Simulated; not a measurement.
Input:

Li:
```
CELL_PARAMETERS angstrom
      0.00000     2.16177     2.16177
      2.16177     0.00000     2.16177
      2.16177     2.16177     0.00000
ATOMIC_POSITIONS crystal
  Li 0.00000 0.00000 0.00000
```

This is the PBE-relaxed structure.

### Question
All from PBE in a plane-wave PAW code, unless another level is named. Estimate the vibrational entropy at 300 K.

### Answer
26.6 J/(K·mol of atoms).

### Question
What about the Poisson's ratio?

### Answer
0.33.

Space group Fm-3m (fcc (Cu type)). A made-up cell: these elements were put on the sites of a structure type; the Crystallography Open Database files this formula in space group No. 225, but the cells were not matched. It is not the phase usual at ambient conditions (space group No. 229). The cell was relaxed with PBE under the symmetry of its start; phonons on a q-mesh show no instability.

Potentials: the later of the program's two PAW sets.
